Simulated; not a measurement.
Rb2Sc6Pb: settings compared

The command:

```bash
dft run input.yaml --threads 1 --pin off --max-ram 2560MiB --backend cpu --events-out ev --progress --plain --runs-dir out
```

input.yaml:

```yaml
crystal:
  lattice:
    - [0.0, 4.949133, 4.949133]
    - [4.949133, 0.0, 4.949133]
    - [4.949133, 4.949133, 0.0]
  atoms:
    - { symbol: Rb, position: [0.25, 0.25, 0.25] }
    - { symbol: Rb, position: [0.75, 0.75, 0.75] }
    - { symbol: Sc, position: [0.76, 0.24, 0.24] }
    - { symbol: Sc, position: [0.24, 0.76, 0.24] }
    - { symbol: Sc, position: [0.24, 0.76, 0.76] }
    - { symbol: Sc, position: [0.76, 0.24, 0.76] }
    - { symbol: Sc, position: [0.24, 0.24, 0.76] }
    - { symbol: Sc, position: [0.76, 0.76, 0.24] }
    - { symbol: Pb, position: [0.0, 0.0, 0.0] }
  symmetry: { tolerance: 0.0003 }
kpoints:
  mp_grid: { grid: [3, 3, 3], shift: [0, 0, 0] }
magnetization:
  spin_polarized: false
scf:
  occupations: { method: fermi_dirac }
hamiltonian:
  pseudopotentials: { kind: paw }
  xc: pbe
basis:
  ecutwfc: 420
output:
  forces: true
  stress: true
  eigenvalues: true
```

Origin of the cell: a known structure type with other elements, at an estimated volume, so it need not be a known compound.

The smearing width isn't typed, so it takes its default of 0.1 eV.

Output of this run (shortened):

```
SCF iter   1: F=—  HF=-31242.489469 eV  Δρ=4.60e-3  dr2=1.60e-1
SCF iter   2: F=—  HF=-31242.468512 eV  Δρ=2.72e-3  dr2=7.14e-2
SCF iter   3: F=—  HF=-31242.452424 eV  Δρ=7.99e-4  dr2=1.83e-3
SCF iter   4: F=—  HF=-31242.452206 eV  Δρ=3.29e-4  dr2=5.07e-4
SCF iter   5: F=—  HF=-31242.452125 eV  Δρ=7.67e-5  dr2=3.96e-5
SCF iter   6: F=—  HF=-31242.451932 eV  Δρ=2.32e-5  dr2=4.00e-6
SCF iter   7: F=—  HF=-31242.451932 eV  Δρ=8.11e-6  dr2=3.36e-7
SCF iter   8: F=-31242.451932 eV  HF=-31242.451932 eV  Δρ=2.73e-6  dr2=4.15e-8
SCF 1 converged in 8 iterations: F = -31242.451932 eV  dr2 = 4.15e-8
SCF converged after 8 iterations
Free energy (F): -31242.451932 eV
Harris-Foulkes:  -31242.451932 eV  (|F-HF|=2.37e-8)
Internal energy: -31241.942154 eV  (E = F + TS)
E sigma→0 (E₀):  -31242.197043 eV
Entropy (-TS):   -0.509777 eV (-56.642 meV/atom)
Fermi energy:    9.374973 eV
--- Per-component energies (eV) ---
  E_band       = -1186.708776
  E_kinetic    = 2278.940255
  E_local      = -8533.934732  (includes V_loc(G=0)·N_el)
  E_nonlocal   = 1212.559512
  E_hartree    = 3084.603672
  E_xc         = -1115.767688
  E_vxc        = -1192.280232  (∫ρ·V_xc dr)
  E_paw        = -21385.153015  (= ΣΔE_a)
  E_vpaw       = -1121.209292  (= ΣTr[D̂ρ^β])
  E_aug_tail   = 0.000102  (compensation charges beyond the density's cutoff)
  E_ewald      = -6783.190260
  E_smearing   = -0.509777  (= −TS)
  Σ components = -31242.451932   (vs F -31242.451932, Δ=0.00e0)
--- Forces (eV/Å), atoms counted from 1 ---
  atom   1  Rb    -0.000000    -0.000000     0.000000
  atom   2  Rb    -0.000000    -0.000000     0.000000
  atom   3  Sc     6.471592    -0.000000    -0.000000
  atom   4  Sc     0.000000     6.471592    -0.000000
  atom   5  Sc    -6.471592     0.000000     0.000000
  atom   6  Sc    -0.000000    -6.471592     0.000000
  atom   7  Sc     0.000000     0.000000     6.471592
  atom   8  Sc    -0.000000     0.000000    -6.471592
  atom   9  Pb    -0.000000     0.000000    -0.000000
  max |Σ_I F_I| component: 2.66e-15 eV/Å
--- Stress (GPa, compression-positive) ---
       20.924030      -0.000000      -0.000000
        0.000000      20.924030      -0.000000
        0.000000      -0.000000      20.924030
  P = ⅓ Tr σ = 20.9240 GPa (209.240 kbar)
```

The same input was run again with these changes:

1. `scf.mixing.algorithm` default → broyden; `scf.mixing.beta` default → 0.7
2. `kpoints.mp_grid.grid` [3, 3, 3] → [4, 4, 4]; `hamiltonian.hubbard` default → { sites: [{ species: Sc, l: d, u_eff: 1.0 }], double_counting: amf }
3. `hamiltonian.xc` pbe → rpbe; `total_charge` default → 1
4. `scf.max_iter` default → 5

| run | end | SCF iterations | P (GPa) | max force component (eV/Å) | moment (μB) | ΔE(σ→0) (meV/atom) |
| --- | --- | --- | --- | --- | --- | --- |
| base | converged | 8 | 20.92 | 6.472 | – | 0 |
| 1 | converged | 8 | 20.92 | 6.472 | – | 0.00 |
| 2 | converged | 9 | 20.94 | 6.498 | – | – |
| 3 | converged | 8 | – | 6.624 | – | – |
| 4 | SCF not converged | 5 | – | – | – | – |

Energies are compared only where functional, datasets, charge and starting cell are the same.

Caveats of the base run: no spin-orbit coupling, though heavy elements are present; the given cell is far from equilibrium, with atoms too close or a volume far off; the k mesh is coarse if the cell is a metal.

Run 3: charged cell with a uniform background, whose pressure depends on convention; forces of this functional can be a tenth off on datasets made under PBE; no moments, though an odd count or open d shells may carry them.

Time of the base run: 5.9 s on 1 thread of Arm Neoverse V1 (shared host), peak memory 0.5 GiB, from the program's own first density.
